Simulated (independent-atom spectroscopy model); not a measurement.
## Angle-resolved photoemission from 1.1 nm Ga₂O₃ on Si

Model calculation of the angle-resolved photoelectron peak ratio of a uniform film on a substrate, with effective attenuation lengths from TPP-2M inelastic mean free paths (nominal band gaps) corrected for elastic scattering by the single-scattering albedo, Dirac-Hartree-Slater cross sections, magic-angle geometry in the dipole approximation. Angles are from the surface normal. Film Ga₂O₃ (5.77 g/cm³) on Si (2.33 g/cm³), photon energy 5414.7 eV, peaks Ga 2s (film) and Si 1s (substrate).

Attenuation lengths: 5.44 nm for the film peak in the film, 4.81 nm for the substrate peak in the film and 6.42 nm in the substrate.

The ratio is R = R∞·[1 − exp(−d/(L_f cos θ))]/exp(−d/(L_s cos θ)), with L_f and L_s the first two lengths and R∞ = 0.5490 the ratio of the bulk signals, which holds the third.

```
emission angle (°)  film/substrate ratio
                 0                 0.126
                10                 0.128
                20                 0.135
                30                 0.149
                40                 0.172
                45                 0.189
                50                 0.211
                55                 0.243
```
